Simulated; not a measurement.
An unnamed-code run. Input:

Unnamed-code input:
```yaml
crystal:
  lattice:
    - [-1.9971891648, 2.8130066243, 4.1984437838]
    - [1.9971891648, -2.8130066243, 4.1984437838]
    - [1.9971891648, 2.8130066243, -4.1984437838]
  atoms:
    - { symbol: Lu, position: [0.7108113431, 0.2108113431, 0.5] }
    - { symbol: Lu, position: [0.2891886569, 0.7891886569, 0.5] }
    - { symbol: Al, position: [0.0, 0.0, 0.0] }
    - { symbol: Si, position: [0.2892281817, 0.5, 0.7892281817] }
    - { symbol: Si, position: [0.7107718183, 0.5, 0.2107718183] }
kpoints:
  mp_grid: { grid: [13, 13, 13] }
  band_path:
    path:
      - [[0.0, 0.0, 0.0], [0.5, 0.5, -0.5], [0.3065720252, 0.6934279748, -0.3065720252]]  # Γ-X-F_2
      - [[-0.3065720252, 0.3065720252, 0.3065720252], [0.0, 0.0, 0.0], [0.3622289329, -0.3622289329, 0.3622289329]]  # Σ_0-Γ-Y_0
      - [[0.6377710671, 0.3622289329, -0.3622289329], [0.5, 0.5, -0.5]]  # U_0-X
      - [[0.0, 0.0, 0.0], [0.0, 0.5, 0.0], [0.25, 0.25, 0.25], [0.5, 0.0, 0.0], [0.0, 0.0, 0.0], [0.0, 0.0, 0.5], [0.25, 0.25, 0.25]]  # Γ-R-W-S-Γ-T-W
    npoints: 10
hamiltonian:
  xc: r2scan
  pseudopotentials: { kind: paw }
scf:
  n_extra_bands: 10
  convergence: { dr2_threshold: 0.0000000001 }
  occupations: { method: gaussian, width: 0.05 }
checkpoint: { write: metal.run }
output:
  forces: true
  stress: true
  eigenvalues: true
  cutoff_correction: 700 eV
  dos:
    e_range: [-15.0, 12.0]
    de: 0.05
    nscf_kmesh: { grid: [19, 19, 19] }
    projected: { site_lists: { cell: [Al, Lu, Si] } }
```

Output (shortened):

```
Lu: projections on atomic orbitals take those of the free atom [Kr 4d10] 4f14 5s2 5p6 5d1 6s2, of charge +0.00 (hamiltonian.pseudopotentials.projection_atoms) …
Pseudopotentials: kind: paw
Pseudopotential: Lu, paw, valence charge 25
Pseudopotential: Al, paw, valence charge 3
Pseudopotential: Si, paw, valence charge 4
Functional definition: r2SCAN
Crystal: 5 atoms, lattice volume = 94.349 Å³
Basis set: ecut = 500 eV, 2383 PW (Γ), exchange–correlation on 160×160×160 points (64 copies of the dense FFT grid, shifted against one another)
Bands: 41, of which v1, the nominal top of the filled ones, is band 31 counted from 1 (30 counted from 0)
Symmetry: 8 space group operations
Space group: Immm (ITA 71), of the structure as read, at distance tolerance 4.6e-5 Å
k-points: 343 of 2197
PAW frozen core: Lu, regenerated for the run's functional
PAW frozen core: Al, regenerated for the run's functional
PAW frozen core: Si, regenerated for the run's functional
Initial wavefunctions: pseudopotential atomic-orbital guess
Eigensolver: davidson
Functional: x = r2scan, c = r2scan; τ floored in thin density (d = 2e-4 eV/Å³)
SCF iter   1: F=—  HF=-31309.615045 eV  |F-HF|=—  |Δ(HF+E_count)|=         —  Δρ=8.59e-3  dr2=5.95e-2  dr2_τ=5.85e-2  ethr=1.77e-3  ⟨swp⟩=6.2  Hψ=58963  notcnv=0  defer=65
all-band conjugate gradients solve this SCF's bands
preconditioner: auto → Kerker (q_TF=auto, 2.537 Å⁻¹)
SCF iter   2: F=—  HF=-31309.672637 eV  |F-HF|=—  |Δ(HF+E_count)|=   5.76e-2  Δρ=6.11e-3  dr2=1.71e-2  dr2_τ=5.76e-3  ethr=9.75e-5  ⟨swp⟩=3.0  Hψ=31698  notcnv=0  defer=1365
SCF iter   3: F=—  HF=-31309.648500 eV  |F-HF|=—  |Δ(HF+E_count)|=   2.41e-2  Δρ=3.16e-3  dr2=4.78e-3  dr2_τ=2.28e-4  ethr=2.80e-5  ⟨swp⟩=2.0  Hψ=29507  notcnv=0  defer=1364
SCF iter   4: F=—  HF=-31309.649678 eV  |F-HF|=—  |Δ(HF+E_count)|=   1.18e-3  Δρ=5.82e-4  dr2=2.88e-4  dr2_τ=3.42e-5  ethr=7.84e-6  ⟨swp⟩=2.0  Hψ=23214  notcnv=0  defer=1364
SCF iter   5: F=—  HF=-31309.649648 eV  |F-HF|=—  |Δ(HF+E_count)|=   3.04e-5  Δρ=1.48e-4  dr2=2.48e-5  dr2_τ=1.47e-6  ethr=4.72e-7  ⟨swp⟩=2.0  Hψ=22535  notcnv=0  defer=1364
SCF iter   6: F=—  HF=-31309.649649 eV  |F-HF|=—  |Δ(HF+E_count)|=   1.44e-6  Δρ=5.17e-5  dr2=2.10e-6  dr2_τ=1.57e-7  ethr=4.07e-8  ⟨swp⟩=2.0  Hψ=23176  notcnv=0  defer=1364
SCF iter   7: F=—  HF=-31309.649650 eV  |F-HF|=—  |Δ(HF+E_count)|=   9.75e-7  Δρ=1.05e-5  dr2=1.34e-7  dr2_τ=8.58e-9  ethr=3.44e-9  ⟨swp⟩=2.0  Hψ=23167  notcnv=0  defer=1364
SCF iter   8: F=—  HF=-31309.649650 eV  |F-HF|=—  |Δ(HF+E_count)|=   6.88e-8  Δρ=4.52e-6  dr2=2.57e-8  dr2_τ=7.51e-10  ethr=2.20e-10  ⟨swp⟩=2.0  Hψ=23176  notcnv=0  defer=1364
SCF iter  10: F=-31309.649650 eV  HF=-31309.649650 eV  |F-HF|=7.28e-12  |Δ(HF+E_count)|=  5.42e-10  Δρ=2.56e-7  dr2=5.97e-11  dr2_τ=4.26e-12  ethr=1.00e-12  ⟨swp⟩=9.3  Hψ=76433  notcnv=0
SCF 1 converged in 10 iterations: F = -31309.649650 eV  dr2 = 5.97e-11
NSCF: frozen V_eff on 114 k-points
NSCF: frozen V_eff on 1000 k-points
WARN: pass on a band path, mesh or list of k-points …
SCF converged after 10 iterations
Free energy (F): -31309.649650 eV
Harris-Foulkes:  -31309.649650 eV  (|F-HF|=7.28e-12)
Internal energy: -31309.646762 eV  (E = F + TS)
E sigma→0 (E₀):  -31309.648206 eV
Entropy (-TS):   -0.002889 eV (-0.578 meV/atom)
Estimated correction to a cutoff of 700 eV: -0.004565 eV
Fermi energy:    12.840080 eV
--- Per-component energies (eV) ---
  E_band       = 28.130288
  E_kinetic    = 951.164396
  E_local      = -14888.141305  (includes V_loc(G=0)·N_el)
  E_nonlocal   = 1195.590421
  E_hartree    = 6367.768538
  E_xc         = -573.315402
  E_vxc        = -721.359296  (∫ρ·V_xc dr)
  E_paw        = -16278.225263  (= ΣΔE_a)
  E_vpaw       = 718.268864  (= ΣTr[D̂ρ^β])
  E_aug_tail   = 0.000036  (compensation charges beyond the density's cutoff)
  E_vtau       = 37.070276  (kinetic-family band-sum trace: ∫τ·v_τ [+ j·A + Jᵃ·Aᵃ] dr)
  E_ewald      = -8085.630254
  E_core_change = 1.142072  (= ΣΔE_core)
  E_smearing   = -0.002889  (= −TS)
  E_closure    =  0.000000  (closes the sum)
  Σ components = -31309.649650   (vs F -31309.649650, Δ=0.00e0)
  [band-id]    e_kinetic+e_local+e_nonlocal+2·e_hartree+e_vxc+e_vpaw+e_augmentation_tail+e_vtau = 28.130467   (vs E_band 28.130288, Δ=1.79e-4)
--- Forces (eV/Å), atoms counted from 1 ---
  atom   1  Lu     0.00000000     0.00000000     0.00493782
  atom   2  Lu     0.00000000     0.00000000    -0.00493782
  atom   3  Al     0.00000000     0.00000000     0.00000000
  atom   4  Si     0.00000000    -0.00834205     0.00000000
  atom   5  Si     0.00000000     0.00834205     0.00000000
  max |Σ_I F_I| component: 0.00e0 eV/Å
--- Stress (GPa, compression-positive) ---
        0.007284       0.000000       0.000000
        0.000000       0.013365       0.000000
        0.000000       0.000000       0.004818
  P = ⅓ Tr σ = 0.0085 GPa (0.085 kbar)
  The stress holds the Pulay correction. Without it, at fixed plane waves, as pw.x and ABINIT print it: P = -0.0179 GPa
  The stress includes an estimate of the error left by incomplete SCF convergence (largest component 0.0000 GPa).
--- Band table (eV; the first three rows and the last of 343) ---
  k-point 0: bands = ["-44.4677", "-44.4466", "-14.6635", "-14.6044", "-14.5484", "-14.5212", "-14.4459", "-14.3901", "1.3343", "5.8055", "7.1631", "8.3004", "8.3017", "8.3092", "8.3138", "8.3175", "8.3202", "8.3260", "8.3354", "8.3366", "8.3395", "8.3481", "8.3511", "8.3661", "8.4640", "9.7765", "10.1571", "11.0744", "11.5294", "11.8197", "12.1997", "14.3218", "16.2924", "16.4489", "16.7575", "16.8713", "17.6054", "18.0554", "18.4561", "18.5843", "18.7448"]
  k-point 1: bands = ["-44.4672", "-44.4470", "-14.6562", "-14.6060", "-14.5507", "-14.5170", "-14.4546", "-14.3970", "1.4223", "5.6380", "7.3584", "8.3011", "8.3033", "8.3066", "8.3121", "8.3149", "8.3215", "8.3263", "8.3337", "8.3390", "8.3393", "8.3485", "8.3519", "8.3640", "8.4807", "9.5851", "10.1582", "11.0024", "11.6990", "11.9048", "11.9537", "14.5612", "15.6800", "16.3039", "16.3255", "17.3892", "17.9326", "18.0148", "18.4489", "18.4762", "18.6080"]
  k-point 2: bands = ["-44.4656", "-44.4482", "-14.6406", "-14.6103", "-14.5515", "-14.5060", "-14.4853", "-14.4089", "1.6801", "5.3168", "7.6761", "8.3003", "8.3032", "8.3055", "8.3073", "8.3121", "8.3220", "8.3268", "8.3317", "8.3354", "8.3418", "8.3512", "8.3535", "8.3597", "8.5187", "9.3098", "10.1572", "10.8790", "11.2441", "12.0188", "12.0471", "14.9618", "15.4131", "15.7539", "16.1671", "17.3504", "17.7094", "17.9934", "18.3806", "18.7693", "19.1978"]
  k-point 342: bands = ["-44.4633", "-44.4508", "-14.6780", "-14.6625", "-14.5668", "-14.4817", "-14.4356", "-14.3807", "2.5012", "6.2052", "6.2084", "6.8522", "8.2535", "8.2847", "8.2900", "8.3097", "8.3135", "8.3170", "8.3290", "8.3358", "8.3379", "8.3450", "8.3511", "8.3534", "8.3700", "8.4033", "10.0434", "11.7796", "12.0065", "13.3263", "13.7399", "14.3304", "14.5539", "15.3317", "15.3579", "16.5711", "16.6542", "17.8873", "18.1157", "18.4594", "18.9627"]
  band table: 41 of 41 bands, residual norms ≤ 1.0e-3 eV
```

Cost: about 6 core-minutes (a rough figure) on shared cores.

The workflow started from a Materials Project entry (that database holds measured and hypothetical structures alike); the Crystallography Open Database files this formula in space group No. 71, but the cells were not matched. Its standing as an ambient phase is unchecked. Symmetry was held in the r²SCAN relaxation; whether a distortion lowers the energy is not shown. Scalar-relativistic: spin–orbit coupling is off unless named, which matters more the heavier the elements.

Potentials: the later of the program's two PAW sets.

The unnamed code is a plane-wave DFT program.
